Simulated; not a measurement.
Consider the following.

BaCd$_{2}$Sb$_{2}$:
```
BaCd2Sb2
1.0
    4.86258     0.00000     0.00000
   -2.43129     4.21112     0.00000
    0.00000     0.00000     8.13927
Ba Cd Sb
1 2 2
Direct
  0.00000   0.00000   0.00000
  0.66667   0.33333   0.63294
  0.33333   0.66667   0.36706
  0.66667   0.33333   0.26241
  0.33333   0.66667   0.73759
```

This is the PBE-relaxed structure.

Question: All from the unnamed program at the PBE level (PAW), unless another level is named. Give the electronic character.

Answer: no gap, with almost no states at the Fermi level (zero-gap or semimetallic).

Question: What about the formation energy from the elements (no fitted shifts)?

Answer: -0.56 eV/atom.

Space group P-3m1. The workflow started from a Materials Project entry (that database holds measured and hypothetical structures alike); the Crystallography Open Database copy checked does not list it. Its standing as an ambient phase is unchecked. The PBE relaxation kept the symmetry of its start; its stability against distortions is not shown here. A small band overlap can be real or an error of a semilocal functional. The references are the lowest solids computed at this level, not always the standard phases. Spin–orbit coupling is left out wherever it is not named.

Potentials: the later of the program's two PAW sets.
